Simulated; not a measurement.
With plane-wave PAW PBE, HfBrN in the orthorhombic phase (Pmmn; Br on 2a, N on 2a, Hf on 2b) relaxes to a = 3.583 Å, b = 4.142 Å, c = 9.785 Å. Br has 2 nearest neighbours from 2.75 Å (bent). Its formation energy from the elements is -1651 meV/atom, with no fitted shifts.

The Kohn–Sham gap is 2.10 eV (smallest direct gap 2.10 eV).

The workflow started from an entry of the Crystallography Open Database (COD). Its standing as an ambient phase is unchecked. The PBE relaxation kept the symmetry of its start; its stability against distortions is not shown here. No spin polarisation was allowed. A crystal of weakly bound layers computed without a dispersion correction: the cell and the soft elastic constants depend strongly on that. The references are the lowest solids computed at this level, not always the standard phases (solids in place of the gases). Spin–orbit coupling is left out wherever it is not named.

Potentials: the later of the program's two PAW sets.
